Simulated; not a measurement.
GaAs:
```yaml
crystal:
  lattice:
    - [6.92750, 0.00000, 0.00000]
    - [0.00000, 6.92750, 0.00000]
    - [0.00000, 0.00000, 6.92750]
  atoms:
    - { symbol: Ga, position: [0.34205, 0.34205, 0.34205] }
    - { symbol: Ga, position: [0.65795, 0.65795, 0.65795] }
    - { symbol: Ga, position: [0.15795, 0.65795, 0.84205] }
    - { symbol: Ga, position: [0.84205, 0.34205, 0.15795] }
    - { symbol: Ga, position: [0.84205, 0.15795, 0.65795] }
    - { symbol: Ga, position: [0.15795, 0.84205, 0.34205] }
    - { symbol: Ga, position: [0.65795, 0.84205, 0.15795] }
    - { symbol: Ga, position: [0.34205, 0.15795, 0.84205] }
    - { symbol: As, position: [0.13997, 0.13997, 0.13997] }
    - { symbol: As, position: [0.86003, 0.86003, 0.86003] }
    - { symbol: As, position: [0.36003, 0.86003, 0.63997] }
    - { symbol: As, position: [0.63997, 0.13997, 0.36003] }
    - { symbol: As, position: [0.63997, 0.36003, 0.86003] }
    - { symbol: As, position: [0.36003, 0.63997, 0.13997] }
    - { symbol: As, position: [0.86003, 0.63997, 0.36003] }
    - { symbol: As, position: [0.13997, 0.36003, 0.63997] }
```

Relaxed with PBEsol. Special points in fractions of this cell's reciprocal vectors: Γ (0.000, 0.000, 0.000); X (0.000, 0.500, 0.000); M (0.500, 0.500, 0.000); R (0.500, 0.500, 0.500); X1 (0.500, 0.000, 0.000).

List the band energies nearest the Fermi level at these points for plane-wave PAW PBEsol with spin–orbit coupling.

In eV from the Fermi level; about four levels below and three above (degenerate sets whole), none deeper than 8.9 eV; points with the same levels are listed once.

```json
[
 {"k": "Γ", "below": "-0.51 -0.51 -0.21 -0.21", "above": "0.07 0.07 0.07 0.07"},
 {"k": "X", "below": "-0.80 -0.80 -0.80 -0.80", "above": "0.10 0.10 0.10 0.10"},
 {"k": "M", "below": "-1.33 -1.33 -1.33 -1.33", "above": "0.77 0.77 0.77 0.77"},
 {"k": "R", "below": "-2.44 -2.44 -2.44 -2.44 -2.44 -2.44", "above": "1.79 1.79 1.87 1.87 1.87 1.87 1.87 1.87"}
]
```

Space group Pa-3. The first step of the workflow began from a Materials Project structure, measured or hypothetical; the Crystallography Open Database copy checked does not list it. It is not the phase usual at ambient conditions (space group No. 216). Symmetry was held in the PBEsol relaxation; whether a distortion lowers the energy is not shown. The Fermi level of a semimetal is unsure by some 0.05 eV on such meshes.

Potentials: the earlier of the program's two PAW sets. The files were generated under PBE; for other functionals the program regenerates the frozen cores, and for LDA and PBEsol the local potential too.
